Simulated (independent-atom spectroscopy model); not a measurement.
X-ray reflectivity of Au / Ag / SiC

Calculated: specular X-ray reflectivity by Parratt recursion with Névot-Croce roughness and Henke factors; no beam divergence or background; θ is the grazing angle of incidence, not 2θ. Photon energy 10000 eV; layers from the top.

```
layer  density (g/cm³)  thickness (nm)  roughness of its top (nm)
   Au            17.16             2.6                       0.12
   Ag             9.42            15.8                       0.25
  SiC             3.21       substrate                        0.7
```

(θ (°), log₁₀ R): (0.090, -0.02), (0.130, -0.02), (0.170, -0.03), (0.210, -0.04), (0.250, -0.06), (0.290, -0.09), (0.330, -0.17), (0.370, -0.62), (0.410, -0.73), (0.450, -0.79), (0.490, -1.20), (0.530, -1.31), (0.570, -1.20), (0.610, -1.34), (0.650, -1.66), (0.690, -1.77), (0.730, -1.68), (0.770, -1.75), (0.810, -1.99), (0.850, -2.21), (0.890, -2.19), (0.930, -2.18), (0.970, -2.33), (1.010, -2.59), (1.050, -2.74), (1.090, -2.71), (1.130, -2.76), (1.170, -2.97), (1.210, -3.24), (1.250, -3.30), (1.290, -3.27), (1.330, -3.38), (1.370, -3.62), (1.410, -3.74), (1.450, -3.66), (1.490, -3.64), (1.530, -3.72), (1.570, -3.80), (1.610, -3.75), (1.650, -3.68)

The reflectivity stays below one half from 0.37° on. Away from its ends the grid shows 7 minima deeper than 0.02 in log₁₀ R, and log₁₀ R is -3.7 at 1.65°.
